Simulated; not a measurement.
Input file for the unnamed code:

Unnamed-code input:
```yaml
crystal:
  lattice:
    - [2.9470984985, 0.0, 0.0]
    - [-1.4735492493, 2.5522621672, 0.0]
    - [0.0, 0.0, 13.21042]
  atoms:
    - { symbol: Ge, position: [0.3333333333, 0.6666666667, 0.75] }
    - { symbol: Ge, position: [0.6666666667, 0.3333333333, 0.25] }
    - { symbol: Ta, position: [0.3333333333, 0.6666666667, 0.086] }
    - { symbol: Ta, position: [0.6666666667, 0.3333333333, 0.586] }
    - { symbol: Ta, position: [0.6666666667, 0.3333333333, 0.914] }
    - { symbol: Ta, position: [0.3333333333, 0.6666666667, 0.414] }
    - { symbol: N, position: [0.0, 0.0, 0.0] }
    - { symbol: N, position: [0.0, 0.0, 0.5] }
kpoints:
  mp_grid: { grid: [9, 9, 2] }
basis: { xc_grid: 2 }
hamiltonian:
  xc: pbe
  pseudopotentials: { paw: { folder: ./paw }, kind: paw }
scf:
  occupations: { method: gaussian, width: 0.05 }
relax:
  f_tol: 0.02
  max_steps: 150
  cell: {}
output: { eigenvalues: true }
```

Output (shortened):

```
Relaxation: its limit of steps is 150 (relax.max_steps)
Pseudopotentials: kind: paw
Pseudopotential: Ge, paw, valence charge 14
Pseudopotential: Ta, paw, valence charge 13
Pseudopotential: N, paw, valence charge 5
Functional definition: PBE
Crystal: 8 atoms, lattice volume = 99.366 Å³
Basis set: ecut = 420 eV, 1905 PW (Γ), exchange–correlation on 40×40×180 points (8 copies of the dense FFT grid, shifted against one another)
Bands: 54, of which v1, the nominal top of the filled ones, is band 45 counted from 1 (44 counted from 0)
Symmetry: 24 space group operations
Space group: P63/mmc (ITA 194), of the structure as read, at distance tolerance 4.6e-5 Å
k-points: 24 of 162
Initial density: superposition of atomic densities (chi_scale 0.1, normalization cell, long waves kept (reshape's long-wave potential 0.16 eV rms))
Initial wavefunctions: pseudopotential atomic-orbital guess
Eigensolver: davidson
Functional: x = pbe(κ = 0.804, μ = 0.2195149727645171), c = pbe(β = 0.06672455060314922)
all-band conjugate gradients solve this SCF's bands
SCF 1 converged in 8 iterations: F = -49092.378664 eV  dr2 = 1.30e-8
relax step   1: F+E_penalty+E_count = -49092.37866423 eV  Δ(F+E_penalty+E_count) = +0.000e0 eV  max|allowed force component| = 3.790e0 eV/Å  Δτ_max = 0.0000 Å  P = +44.625 GPa  Ω = 99.366 Å³  (8 SCF iters, dr2 threshold 1.00e-7 eV, accepted)
density extrapolation: transplant  |δρ|_rms = 3.284e-2 e/Å³  SAD shift = 1.824e-1 e/Å³
Crystal: 8 atoms, lattice volume = 111.232 Å³
Basis set: ecut = 420 eV, 2193 PW (Γ), exchange–correlation on 40×40×180 points (8 copies of the dense FFT grid, shifted against one another)
Initial density: handed on by an earlier stage of this run
Initial wavefunctions: those handed on with the density
SCF 2 converged in 8 iterations: F = -49094.549005 eV  dr2 = 3.86e-8
relax step   2: F+E_penalty+E_count = -49094.54900526 eV  Δ(F+E_penalty+E_count) = -2.170e0 eV  max|allowed force component| = 6.856e-1 eV/Å  Δτ_max = 0.0467 Å  P = +3.944 GPa  Ω = 111.232 Å³  energy of the carried Pulay correction = -1.050e-2 eV  (8 SCF …
density extrapolation: transplant  |δρ|_rms = 3.147e-2 e/Å³  SAD shift = 7.335e-2 e/Å³
Crystal: 8 atoms, lattice volume = 112.170 Å³
Basis set: ecut = 420 eV, 2179 PW (Γ), exchange–correlation on 40×40×180 points (8 copies of the dense FFT grid, shifted against one another)
SCF 3 converged in 6 iterations: F = -49094.854180 eV  dr2 = 1.93e-7
relax step   3: F+E_penalty+E_count = -49094.85417971 eV  Δ(F+E_penalty+E_count) = -3.052e-1 eV  max|allowed force component| = 2.631e-1 eV/Å  Δτ_max = 0.0115 Å  P = +1.381 GPa  Ω = 112.170 Å³  energy of the carried Pulay correction = -1.128e-2 eV  (6 SCF …
density extrapolation: transplant  |δρ|_rms = 3.170e-2 e/Å³  SAD shift = 8.740e-2 e/Å³
Crystal: 8 atoms, lattice volume = 112.588 Å³
Basis set: ecut = 420 eV, 2249 PW (Γ), exchange–correlation on 40×40×180 points (8 copies of the dense FFT grid, shifted against one another)
SCF 4 converged in 7 iterations: F = -49094.996186 eV  dr2 = 2.77e-7
relax step   4: F+E_penalty+E_count = -49094.99618615 eV  Δ(F+E_penalty+E_count) = -1.420e-1 eV  max|allowed force component| = 4.506e-1 eV/Å  Δτ_max = 0.0005 Å  P = +1.251 GPa  Ω = 112.588 Å³  energy of the carried Pulay correction = -1.163e-2 eV  (7 SCF …
density extrapolation: transplant  |δρ|_rms = 3.280e-2 e/Å³  SAD shift = 4.841e-2 e/Å³
Crystal: 8 atoms, lattice volume = 111.609 Å³
Basis set: ecut = 420 eV, 2201 PW (Γ), exchange–correlation on 40×40×180 points (8 copies of the dense FFT grid, shifted against one another)
SCF 5 converged in 7 iterations: F = -49095.008744 eV  dr2 = 8.81e-8
relax step   5: F+E_penalty+E_count = -49095.00874353 eV  Δ(F+E_penalty+E_count) = -1.256e-2 eV  max|allowed force component| = 7.382e-2 eV/Å  Δτ_max = 0.0308 Å  P = +2.187 GPa  Ω = 111.609 Å³  energy of the carried Pulay correction = -1.082e-2 eV  (7 SCF …
density extrapolation: transplant  |δρ|_rms = 3.331e-2 e/Å³  SAD shift = 1.985e-2 e/Å³
Crystal: 8 atoms, lattice volume = 112.896 Å³
Basis set: ecut = 420 eV, 2225 PW (Γ), exchange–correlation on 40×40×180 points (8 copies of the dense FFT grid, shifted against one another)
SCF 6 converged in 6 iterations: F = -49095.017000 eV  dr2 = 8.03e-8
relax step   6: F+E_penalty+E_count = -49095.01699955 eV  Δ(F+E_penalty+E_count) = -8.256e-3 eV  max|allowed force component| = 6.072e-3 eV/Å  Δτ_max = 0.0081 Å  P = -0.315 GPa  Ω = 112.896 Å³  energy of the carried Pulay correction = -1.188e-2 eV  (6 SCF …
density extrapolation: transplant  |δρ|_rms = 3.301e-2 e/Å³  SAD shift = 4.176e-3 e/Å³
Crystal: 8 atoms, lattice volume = 112.743 Å³
SCF 7 converged in 6 iterations: F = -49095.017374 eV  dr2 = 2.94e-9
relax step   7: F+E_penalty+E_count = -49095.01737429 eV  Δ(F+E_penalty+E_count) = -3.747e-4 eV  max|allowed force component| = 8.445e-3 eV/Å  Δτ_max = 0.0002 Å  P = -0.041 GPa  Ω = 112.743 Å³  energy of the carried Pulay correction = -1.176e-2 eV  (6 SCF …
density extrapolation: transplant  |δρ|_rms = 3.297e-2 e/Å³  SAD shift = 1.458e-3 e/Å³
Crystal: 8 atoms, lattice volume = 112.733 Å³
SCF 8 converged in 6 iterations: F = -49095.017442 eV  dr2 = 1.55e-10
relax step   8: F+E_penalty+E_count = -49095.01744238 eV  Δ(F+E_penalty+E_count) = -6.809e-5 eV  max|allowed force component| = 9.214e-4 eV/Å  Δτ_max = 0.0002 Å  P = +0.002 GPa  Ω = 112.733 Å³  energy of the carried Pulay correction = -1.175e-2 eV  (6 SCF …
Crystal: 8 atoms, lattice volume = 112.733 Å³
Basis set: ecut = 420 eV, 2225 PW (Γ), exchange–correlation on 48×48×180 points (8 copies of the dense FFT grid, shifted against one another)
Initial wavefunctions: pseudopotential atomic-orbital guess (no wavefunctions were taken with the density)
SCF 9 converged in 8 iterations: F = -49095.066707 eV  dr2 = 2.95e-12
relax step   9: F+E_penalty+E_count = -49095.06670749 eV  Δ(F+E_penalty+E_count) = -4.927e-2 eV  max|allowed force component| = 2.211e-3 eV/Å  Δτ_max = 0.0000 Å  P = +0.531 GPa  Ω = 112.733 Å³  stress off target by 7.67e-1 GPa  SCF on the basis re-selected at …
density extrapolation: transplant  |δρ|_rms = 3.298e-2 e/Å³  SAD shift = 6.367e-3 e/Å³
Crystal: 8 atoms, lattice volume = 113.017 Å³
Basis set: ecut = 420 eV, 2213 PW (Γ), exchange–correlation on 48×48×180 points (8 copies of the dense FFT grid, shifted against one another)
SCF 10 converged in 6 iterations: F = -49095.067816 eV  dr2 = 6.13e-9
relax step  10: F+E_penalty+E_count = -49095.06781616 eV  Δ(F+E_penalty+E_count) = -1.109e-3 eV  max|allowed force component| = 2.530e-3 eV/Å  Δτ_max = 0.0002 Å  P = +0.029 GPa  Ω = 113.017 Å³  energy of the carried Pulay correction = -2.402e-4 eV  (6 SCF …
density extrapolation: transplant  |δρ|_rms = 3.304e-2 e/Å³  SAD shift = 8.297e-4 e/Å³
Crystal: 8 atoms, lattice volume = 113.036 Å³
Basis set: ecut = 420 eV, 2237 PW (Γ), exchange–correlation on 48×48×180 points (8 copies of the dense FFT grid, shifted against one another)
SCF 11 converged in 6 iterations: F = -49095.067815 eV  dr2 = 2.86e-10
relax step  11: F+E_penalty+E_count = -49095.06781504 eV  Δ(F+E_penalty+E_count) = +1.119e-6 eV  max|allowed force component| = 4.183e-4 eV/Å  Δτ_max = 0.0002 Å  P = -0.005 GPa  Ω = 113.036 Å³  energy of the carried Pulay correction = -2.564e-4 eV  (6 SCF …
Crystal: 8 atoms, lattice volume = 113.036 Å³
SCF 12 converged in 8 iterations: F = -49095.068070 eV  dr2 = 1.33e-15
relax step  12: F+E_penalty+E_count = -49095.06807010 eV  Δ(F+E_penalty+E_count) = -2.551e-4 eV  max|allowed force component| = 3.999e-4 eV/Å  Δτ_max = 0.0000 Å  P = -0.006 GPa  Ω = 113.036 Å³  stress off target by 1.36e-2 GPa  SCF on the basis re-selected at …
SCF converged after 8 iterations
Stability not checked: this state was not tested for a lower state beside it, because too few of the mixer's solves of this state at the end of the SCF gave a …
Free energy (F): -49095.068070 eV
Harris-Foulkes:  -49095.068070 eV  (|F-HF|=0.00e0)
Internal energy: -49095.061139 eV  (E = F + TS)
E sigma→0 (E₀):  -49095.064604 eV
Entropy (-TS):   -0.006931 eV (-0.866 meV/atom)
Fermi energy:    18.152731 eV
--- Per-component energies (eV) ---
  E_band       = -497.596185
  E_kinetic    = 2023.659752
  E_local      = -6056.350430  (includes V_loc(G=0)·N_el)
  E_nonlocal   = 460.905710
  E_hartree    = 2665.274611
  E_xc         = -1550.816558
  E_vxc        = -1220.795453  (∫ρ·V_xc dr)
  E_paw        = -37501.373826  (= ΣΔE_a)
  E_vpaw       = -1035.567020  (= ΣTr[D̂ρ^β])
  E_aug_tail   = 0.002034  (compensation charges beyond the density's cutoff)
  E_ewald      = -9136.362431
  E_smearing   = -0.006931  (= −TS)
  E_closure    =  0.000000  (closes the sum)
  Σ components = -49095.068070   (vs F -49095.068070, Δ=0.00e0)
--- Forces (eV/Å), atoms counted from 1 ---
  atom   1  Ge     0.00000000     0.00000000     0.00000000
  atom   2  Ge     0.00000000     0.00000000     0.00000000
  atom   3  Ta     0.00000000     0.00000000     0.00039989
  atom   4  Ta     0.00000000     0.00000000     0.00039989
  atom   5  Ta     0.00000000     0.00000000    -0.00039989
  atom   6  Ta     0.00000000     0.00000000    -0.00039989
  atom   7  N      0.00000000     0.00000000     0.00000000
  atom   8  N      0.00000000     0.00000000     0.00000000
  max |Σ_I F_I| component: 6.48e-17 eV/Å
--- Stress (GPa, compression-positive) ---
       -0.002182       0.000000       0.000000
        0.000000      -0.002182       0.000000
        0.000000       0.000000      -0.013556
  P = ⅓ Tr σ = -0.0060 GPa (-0.060 kbar)
  The stress holds the Pulay correction. Without it, at fixed plane waves, as pw.x and ABINIT print it: P = -0.1356 GPa
  The stress includes an estimate of the error left by incomplete SCF convergence (largest component  0.0000 GPa; it does not cover the PAW one-centre terms).
--- Band table (eV; the first three rows and the last of 24) ---
  k-point 0: bands = ["-50.6961", "-50.6957", "-50.6379", "-50.6375", "-17.5810", "-17.5566", "-17.1267", "-17.1267", "-17.1255", "-17.1255", "-17.0196", "-17.0196", "-17.0184", "-17.0184", "-16.9810", "-16.9533", "-6.4170", "-6.4170", "-6.4169", "-6.4169", …
  k-point 1: bands = ["-50.6959", "-50.6959", "-50.6377", "-50.6377", "-17.5691", "-17.5691", "-17.1261", "-17.1261", "-17.1261", "-17.1261", "-17.0190", "-17.0190", "-17.0190", "-17.0190", "-16.9669", "-16.9669", "-6.4170", "-6.4170", "-6.4170", "-6.4170", …
  k-point 2: bands = ["-50.6923", "-50.6919", "-50.6373", "-50.6369", "-17.5695", "-17.5468", "-17.1921", "-17.1878", "-17.1457", "-17.1447", "-17.0545", "-17.0515", "-17.0215", "-17.0204", "-16.9696", "-16.9457", "-6.4176", "-6.4175", "-6.4120", "-6.4119", …
  k-point 23: bands = ["-50.6456", "-50.6456", "-50.6453", "-50.6453", "-17.5118", "-17.5118", "-17.4725", "-17.4725", "-17.4691", "-17.4691", "-17.2126", "-17.2126", "-17.0486", "-17.0486", "-17.0377", "-17.0377", "-6.3964", "-6.3964", "-6.3956", "-6.3956", …
  band table: 54 of 54 bands, residual norms ≤ 1.0e-3 eV
--- Relaxed structure (10 steps of the walk, 10 accepted, 2 SCFs on fresh bases) ---
  F+E_penalty+E_count = -49095.06807010 eV   max|allowed force component| = 3.999e-4 eV/Å   (the final SCF, on the basis selected at the relaxed cell)
to start a new deck from the relaxed geometry:
  cell:  # Å, volume = 113.0356 Å³
    - [3.266109082969818, 3.199234321064342e-11, 0.0]
    - [-1.633054541512615, 2.8285334373669633, 0.0]
    - [0.0, 0.0, 12.235537423045363]
  atoms:
    - { symbol: Ge, position: [0.33333333333333326, 0.6666666666666666, 0.75] }
    - { symbol: Ge, position: [0.6666666666666665, 0.3333333333333333, 0.25] }
    - { symbol: Ta, position: [0.33333333333333326, 0.6666666666666666, 0.09208580001981477] }
    - { symbol: Ta, position: [0.6666666666666665, 0.3333333333333333, 0.5920858000198147] }
    - { symbol: Ta, position: [0.6666666666666665, 0.3333333333333333, 0.9079141999801851] }
    - { symbol: Ta, position: [0.33333333333333326, 0.6666666666666666, 0.4079141999801853] }
    - { symbol: N, position: [0.0, 0.0, 0.0] }
    - { symbol: N, position: [0.0, 0.0, 0.5] }
```

Cost: very roughly 2.1 core-minutes on shared cores.

Space group P6_3/mmc. The start of the workflow was typed in or built on a structure type; neither database checked (COD, Materials Project) lists it. Whether it is the stable phase at ambient conditions was not checked. Symmetry was held in the PBE relaxation; its stability against distortions is not shown here. The run is not spin-polarised. Scalar-relativistic: spin–orbit coupling is off unless named, which matters more the heavier the elements.

Potentials: the earlier of the program's two PAW sets.

The unnamed code is a plane-wave DFT program.
